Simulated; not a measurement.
ZrO2:
```cif
data_O4Zr2
_chemical_formula_sum 'Zr2 O4'
_space_group_name_H-M_alt 'P42/nmc :1'
_space_group_IT_number 137
_space_group_name_Hall 'P 4n 2n -1n'
_cell_length_a 3.58834
_cell_length_b 3.58834
_cell_length_c 5.20085
_cell_angle_alpha 90.000
_cell_angle_beta 90.000
_cell_angle_gamma 90.000
loop_
_space_group_symop_operation_xyz
  'x, y, z'
  '-y+1/2, x+1/2, z+1/2'
  '-x, -y, z'
  'y+1/2, -x+1/2, z+1/2'
  'x+1/2, -y+1/2, -z+1/2'
  '-y, -x, -z'
  '-x+1/2, y+1/2, -z+1/2'
  'y, x, -z'
  '-x+1/2, -y+1/2, -z+1/2'
  'y, -x, -z'
  'x+1/2, y+1/2, -z+1/2'
  '-y, x, -z'
  '-x, y, z'
  'y+1/2, x+1/2, z+1/2'
  'x, -y, z'
  '-y+1/2, -x+1/2, z+1/2'
loop_
_atom_site_label
_atom_site_type_symbol
_atom_site_symmetry_multiplicity
_atom_site_Wyckoff_symbol
_atom_site_fract_x
_atom_site_fract_y
_atom_site_fract_z
_atom_site_occupancy
Zr1 Zr 2 a 0.00000 0.00000 0.00000 1
O1 O 4 d 0.50000 0.00000 0.19804 1
```

Relaxed at zero pressure with HSE06 in a plane-wave PAW code.

**Question.** The volume is lowered by 3 % and shape and atoms relax at that volume. What pressure results, and how do the axes share the change?

**Answer.** 6.1 GPa; a -0.8 %, b -0.8 %, c -1.5 %; the energy rises by 6 meV/atom.

**Question.** The gap sampled on the k-mesh is 5.75 eV before. And after?

**Answer.** 5.75 eV.

**Question.** Give the new structure.

**Answer.** 
Space group P4₂/nmc, origin choice 1 (No. 137); a = b = 3.561 Å, c = 5.124 Å, α = β = γ = 90.00°

| atom | site | symmetry | x | y | z |
|---|---|---|---|---|---|
| Zr | 2a | -4m2 | 0.0000 | 0.0000 | 0.0000 |
| O | 4d | 2mm. | 0.5000 | 0.0000 | 0.2055 |

The phase is kept; no other phase was compared at this pressure.

Space group P4_2/nmc. This is a known high-temperature phase of the composition, computed here at zero pressure and temperature. The cell was relaxed with HSE06 under the symmetry of its start; whether a distortion lowers the energy is not shown. The run is not spin-polarised. Scalar-relativistic: spin–orbit coupling is off unless named, which matters more the heavier the elements.

Potentials: the earlier of the program's two PAW sets. The files were generated under PBE; for other functionals the program regenerates the frozen cores, and for LDA and PBEsol the local potential too.
